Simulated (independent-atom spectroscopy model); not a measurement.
# Simulated characterisation of Yb₃SnO

Density 9.594 g/cm³ (from a cell in the Crystallography Open Database); formula mass 654 g/mol; mass fractions Yb 79.4 %, Sn 18.2 %, O 2.4 %.

**Electron mean free paths.** Calculated: TPP-2M for λ, Dirac partial waves of free atoms for elastic scattering, and the effective attenuation length L = λ(1 − 0.738 ω), ω being the single-scattering albedo. The TPP-2M gap parameter is set to 0, which shortens the paths if the solid is an insulator. Both formulas are extrapolated above 2 keV.

TPP-2M valence count per formula unit: 34; free-electron plasmon energy 20.3 eV.

| energy (eV) | inelastic λ (nm) | elastic (nm) | transport (nm) | albedo | attenuation length (nm) |
| --- | --- | --- | --- | --- | --- |
| 200 | 0.634 | 0.428 | 2.14 | 0.228 | 0.528 |
| 300 | 0.793 | 0.526 | 2.22 | 0.263 | 0.639 |
| 500 | 1.10 | 0.681 | 2.59 | 0.298 | 0.857 |
| 681 | 1.36 | 0.796 | 3.14 | 0.303 | 1.06 |
| 1400 | 2.32 | 1.15 | 6.07 | 0.277 | 1.85 |
| 1510 | 2.46 | 1.20 | 6.56 | 0.273 | 1.97 |
| 8000 | 9.48 | 3.05 | 57.8 | 0.141 | 8.50 |
| 10000 | 11.4 | 3.47 | 79.4 | 0.126 | 10.4 |

**Photoelectron survey.** Simulated survey. Each area is atoms × Dirac-Hartree-Slater cross section × dipole angular factor (unpolarised light) × TPP-2M mean free path, with flat transmission and tabulated elemental binding energies, so there are no chemical shifts. The TPP-2M gap parameter is set to 0, which shortens the paths if the solid is an insulator. At this photon energy non-dipole terms are ignored and TPP-2M is extrapolated. Listed are full shells bound by more than 14 eV, with kinetic energy above 150 eV and area above 1 % of the strongest (a doublet is listed only if both partners pass the cuts on binding and kinetic energy, and then whole if its stronger partner passes 1 %); Auger lines and the 2s levels of N, O and F are left out, and shallow levels are bands in real solids.

Conditions: photon energy 9251.7 eV, 54.7° between source and analyser.

| binding energy (eV) | assignment | relative intensity |
| --- | --- | --- |
| 24.1 | Yb 5p3/2 | 3.2 |
| 30.3 | Yb 5p1/2 | 2.0 |
| 52.0 | Yb 5s | 2.6 |
| 83.6 | Sn 4p | 3.0 |
| 137.1 | Sn 4s | 1.8 |
| 182.4 | Yb 4d5/2 | 12.3 |
| 191.2 | Yb 4d3/2 | 9.4 |
| 339.7 | Yb 4p3/2 | 25.5 |
| 388.7 | Yb 4p1/2 | 15.3 |
| 480.5 | Yb 4s | 15.2 |
| 484.9 | Sn 3d5/2 | 2.3 |
| 493.2 | Sn 3d3/2 | 1.7 |
| 714.6 | Sn 3p3/2 | 9.9 |
| 756.5 | Sn 3p1/2 | 5.7 |
| 884.7 | Sn 3s | 8.0 |
| 1528.0 | Yb 3d5/2 | 56.5 |
| 1576.0 | Yb 3d3/2 | 42.3 |
| 1950.0 | Yb 3p3/2 | 100.0 |
| 2173.0 | Yb 3p1/2 | 57.3 |
| 2398.0 | Yb 3s | 49.3 |
| 3929.0 | Sn 2p3/2 | 42.3 |
| 4156.0 | Sn 2p1/2 | 23.9 |
| 4465.0 | Sn 2s | 25.1 |

**X-ray fluorescence.** Simulated primary fluorescence of a thick homogeneous sample (Sherman equation, xraylib cascade cross sections); no secondary enhancement or detector response. Only a fixed set of main lines is modelled (Kα, Kβ; from Sc Lℓ, Lη, Lα, Lβ1-4,6,15, Lγ1-3; from Gd Mα and Mβ, which are rough), and Siegbahn partners within 80 eV are merged at their weighted mean. Lines under 1 keV or 0.3 % are left out.

Conditions: 8.048 keV photons, incidence 30°, take-off 60° from the surface.

```tsv
energy (keV)	assignment	relative intensity	depth (μm)
1.522	Yb Mα1,2	45.5	0.47
1.570	Yb Mβ	6.6	0.24
3.045	Sn Lℓ	2.9	0.55
3.272	Sn Lη	1.3	0.63
3.443	Sn Lα1,2	100.0	0.70
3.663	Sn Lβ1	56.3	0.79
3.734	Sn Lβ3,4	25.6	0.81
3.792	Sn Lβ6	0.91	0.84
3.905	Sn Lβ2,15	14.9	0.88
4.132	Sn Lγ1	7.6	0.87
4.376	Sn Lγ2,3	5.7	0.92
```

The depth is the 1/e sampling depth of each line in this geometry.
